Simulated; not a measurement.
A starting guess for In$_{3}$GaSbAs$_{3}$:

```yaml
crystal:
  lattice:
    - [4.29037, 0.00000, 0.00000]
    - [0.00000, 4.29037, 0.00000]
    - [0.00000, 0.00000, 12.13500]
  atoms:
    - { symbol: In, position: [0.00000, 0.00000, 0.00000] }
    - { symbol: As, position: [0.50000, 0.00000, 0.12463] }
    - { symbol: In, position: [0.50000, 0.50000, 0.24926] }
    - { symbol: As, position: [0.00000, 0.50000, 0.37388] }
    - { symbol: In, position: [0.00000, 0.00000, 0.49851] }
    - { symbol: As, position: [0.50000, 0.00000, 0.62314] }
    - { symbol: Ga, position: [0.50000, 0.50000, 0.74851] }
    - { symbol: Sb, position: [0.00000, 0.50000, 0.87463] }
```

What pressure and largest force component does the unnamed program at the PBE level (PAW) find here?

4.1 GPa and 1.59 eV/Å.

Cell and atoms are relaxed under the start's symmetry. What changes?

The volume grows by 6.5 % and the energy changes by -54 meV/atom; space group Pmm2. Structure at the end of this first relaxation, on a coarse k-mesh:
```yaml
crystal:
  lattice:
    - [4.39000, 0.00000, 0.00000]
    - [0.00000, 4.36903, 0.00000]
    - [0.00000, 0.00000, 12.40391]
  atoms:
    - { symbol: In, position: [0.00000, 0.00000, 0.00458] }
    - { symbol: As, position: [0.50000, 0.00000, 0.12846] }
    - { symbol: In, position: [0.50000, 0.50000, 0.25392] }
    - { symbol: As, position: [0.00000, 0.50000, 0.37776] }
    - { symbol: In, position: [0.00000, 0.00000, 0.50280] }
    - { symbol: As, position: [0.50000, 0.00000, 0.62778] }
    - { symbol: Ga, position: [0.50000, 0.50000, 0.73675] }
    - { symbol: Sb, position: [0.00000, 0.50000, 0.86052] }
```

The start of the workflow was typed in or built on a structure type; neither database checked (COD, Materials Project) lists it. Whether it is the stable phase at ambient conditions was not checked. The cell was relaxed with PBE under the symmetry of its start; its stability against distortions is not shown here. Spin–orbit coupling is left out wherever it is not named.

Potentials: the earlier of the program's two PAW sets.
